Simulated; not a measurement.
Here is the system:

CaC2:
```yaml
crystal:
  lattice:
    - [-1.94515, 1.94515, 3.19569]
    - [1.94515, -1.94515, 3.19569]
    - [1.94515, 1.94515, -3.19569]
  atoms:
    - { symbol: Ca, position: [0.00000, 0.00000, 0.00000] }
    - { symbol: C, position: [0.59860, 0.59860, 0.00000] }
    - { symbol: C, position: [0.40140, 0.40140, 0.00000] }
```

This is the PBE-relaxed structure.

Task: All from PBE in a plane-wave PAW code, unless another level is named. Estimate the electron effective mass.

Result: 0.33, 0.36, 1.5 mₑ (principal values).

Task: Give the smallest direct gap on the standard path.

Result: 2.39 eV.

Task: And the valence-band maximum?

Result: on the Γ–M line, 83 % of the way from Γ.

Task: And the weight of the valence-edge state by species (Voronoi cells)?

Result: C 90 %, Ca 10 %.

Task: Predict the weight of the conduction-edge state by species (Voronoi cells).

Result: C 67 %, Ca 33 %.

Task: Next, the conduction-band minimum?

Result: at X (2 equivalent valleys).

Space group I4/mmm (MoSi2 or CaC2 type). The first step of the workflow began from a Materials Project structure, measured or hypothetical; the Crystallography Open Database copy checked does not list it. COD files the formula under space group No. 2, so this cell is another polymorph or a model. Whether it is the stable phase at ambient conditions was not checked. The cell was relaxed with PBE under the symmetry of its start; its stability against distortions is not shown here.

Potentials: the later of the program's two PAW sets.
